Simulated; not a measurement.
# A decomposition energy, worked out: Nb2B

All numbers below come from DFT PBE, scalar-relativistic, plane waves, PAW. All cells share a 420 eV cutoff and Γ-centred k meshes spaced at most about 0.3 Å⁻¹ (about 0.25 or finer for metals, 2π included). No spin polarisation.

The zero of energy is the elements' standard structures at the same level; no fitted shifts are applied.

All energies are static (0 K, no zero-point motion).

A trial structure of Nb2B (reached from: Li2S type (Fm-3m); relaxed: space group Fm-3m (No. 225), a = 5.634 Å) has a formation energy of -0.098 eV/atom. At its composition the lowest mixture among the elements and 6 reference phases computed alike (others may be missing) consists of these:

```csv
phase,source,ΔE_f (eV/atom)
Nb (solid),element,0.000
Nb3B2 (P4/mbm),Materials Project,-0.659
```

Q: Write the balanced decomposition and find its energy per atom, per formula unit and per mole of formula units.

A: Balancing Nb and B gives 2 Nb2B → Nb + Nb3B2. The left side holds 6 atoms, and the products take 1/6 (Nb) and 5/6 (Nb3B2) of them. The mixture therefore lies at 1/6 × (0.000) + 5/6 × (-0.659) = -0.549 eV/atom. The reaction energy is -0.549 − (-0.098) = -0.451 eV/atom. Times 3 atoms that is -1.353 eV per Nb2B, and times 96.485 it is -131 kJ per mole of Nb2B. Decomposition is downhill, so the trial structure is unstable against this mixture.
